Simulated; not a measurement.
# Calculated quadrupolar parameters for FeBiO3 at a changed volume

The cell is a structure deposited in the COD, relaxed with PBE at fixed cell and then changed (volume scaled by 1.04, ions relaxed).

```xyz
5
Lattice="2.8214 1.6289 2.3278 -2.8214 1.6289 2.3278 0.0000 -3.2578 2.3278" Properties=species:S:1:pos:R:3 pbc="T T T"
Fe    0.0000    0.0000    3.4917
Bi    0.0000    0.0000    0.0000
O    -1.4107   -0.8145    2.3278
O     1.4107   -0.8145    2.3278
O     0.0000    1.6289    2.3278
```

Sites (sets of like atoms) are named by element and the number of their first atom in this list.

Level of theory: DFT, PBE, plane waves and PAW, scalar-relativistic, collinear spin, 420 eV cutoff, Γ-centred 12×12×12 k-points, Fermi–Dirac smearing 0.05 eV. Start moments as typed (μB): 5 on each Fe, none on the rest. The program fits them to the shells of the files, so those used differ somewhat.

Conventions: |V_zz| ≥ |V_yy| ≥ |V_xx|, η = (V_xx − V_yy)/V_zz, C_Q = eQV_zz/h.

209Bi: I = 9/2, Q = -516.0 mb; ¹⁷O: I = 5/2, Q = -25.58 mb. Nuclear quadrupole moments: year-2017 set (Pyykkö).

```tsv
site	atoms (order as listed)	first shell	V_zz (10²¹ V/m²)	η	C_Q (MHz)
Fe	1	6 O at 2.00 Å	-0.016	0.00	–
Bi	2	12 O at 2.82–2.84 Å	1.04	0.00	-13.0
O	3, 4, 5	2 Fe at 2.00 Å, angle 180°; also 4 Bi at 2.82–2.84 Å	3.85	0.08	-2.38
```

An axis of threefold or higher order runs through Fe and Bi, so V_zz lies along it and η is zero. At O V_zz points along the line of its two bonds (within 2°).

Fe has no stable isotope with a ground-state quadrupole moment in the table, so no C_Q is given.

With no gap above 0.1 eV, as in a metal, the gradients can converge slowly in k. Spin–orbit coupling is left out, which by the program's warning shifts gradients at and beside Bi by some per cent, and by up to a factor of two. Semilocal functionals can leave a metal where correlation in the d or f shell opens a gap in the real compound, and that would change the values at and beside Fe. At this changed cell the PBE pressure is -13 GPa. Measured BiFeO3 orders antiferromagnetically, but in this run all moments are parallel, as the start or the cell imposes: fields and spin densities carried over to other atoms belong to this order alone, and gaps, moments and gradients can differ too.

Time and hardware: the run behind this (5 atoms in its input) took 49 s of wall time on one thread of Intel Xeon 6975P-C (Granite Rapids), with a peak memory of 0.99 GiB. Command: `dft run input.yaml --threads 1 --pin off --max-ram 3072MiB --backend cpu --events-out ev --progress --plain --runs-dir out`. The host was shared with other jobs. The program was a development build.
